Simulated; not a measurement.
LiH (rock salt, space group No. 225) at seven volumes, plane-wave PAW r²SCAN, scaled uniformly. One row is withheld.

```tsv
V (Å³/atom)	P (GPa)	gap on the k-mesh (eV)
7.306	4.02	3.56
7.546	?	?
7.787	1.18	3.61
8.028	0.02	3.63
8.269	-1.00	3.65
8.510	-1.90	3.66
8.751	-2.68	3.68
```

Q: Fit the shown pressures and predict the withheld one.

A: P = (3/2)B₀(x^(7/2) − x^(5/2))[1 + (3/4)(B′ − 4)(x − 1)] with x = (V₀/V)^(2/3). Least squares on the six rows gives V₀ = 8.032 Å³/atom, B₀ = 36.2 GPa, B′ = 3.38. At V = 7.546, x = 1.0425 and P = 2.51 GPa. The run itself gave 2.50 GPa.

Q: Do the same for the gap.

A: A parabola in y = ln(V/V₀) gives E_g = 3.63 + (0.6)y + (-1)y² eV; at y = -0.0624 that is 3.59 eV. The run gave 3.59 eV.

Space group Fm-3m (rock salt). The cell was relaxed with r²SCAN under the symmetry of its start; phonons on a q-mesh show no instability.

Potentials: the later of the program's two PAW sets.
